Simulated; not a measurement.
VAs4Ge2:
```yaml
crystal:
  lattice:
    - [3.67899, 0.00000, 0.00000]
    - [-1.83950, 3.18610, 0.00000]
    - [0.00000, 0.00000, 46.00000]
  atoms:
    - { symbol: As, position: [0.33333, 0.66667, 0.39237] }
    - { symbol: Ge, position: [0.66667, 0.33333, 0.41718] }
    - { symbol: As, position: [0.66667, 0.33333, 0.46959] }
    - { symbol: V, position: [0.00000, 0.00000, 0.50000] }
    - { symbol: As, position: [0.66667, 0.33333, 0.53041] }
    - { symbol: Ge, position: [0.66667, 0.33333, 0.58282] }
    - { symbol: As, position: [0.33333, 0.66667, 0.60763] }
```
The run is spin-polarised, in the one order tried: ferromagnetic.
Free-standing layer in the xy plane with vacuum along z and no interaction between images.

Relaxed with r²SCAN+D4.

Task: All from r²SCAN+D4 in a plane-wave PAW code, unless another level is named. Give the net moment.

Result: 0.14 μB per atom.

Task: Next, the Bader charges?

Result: As -0.74 to -0.34, Ge +0.46, V +1.23 e.

Space group P-6m2 (MA2Z4 (prismatic core, outer Z over the empty site)-type). The layer was typed in or built on a layer type; whether it exists free-standing was not checked. Symmetry was held in the r²SCAN+D4 relaxation; whether a distortion lowers the energy is not shown. Spin order of the final state: ferromagnetic, the only order run, not a proven ground state. The cell computed holds one magnetic atom, so no antiferromagnetic order was within reach. Other orbital occupations within this spin state were not tried.

Potentials: the later of the program's two PAW sets.
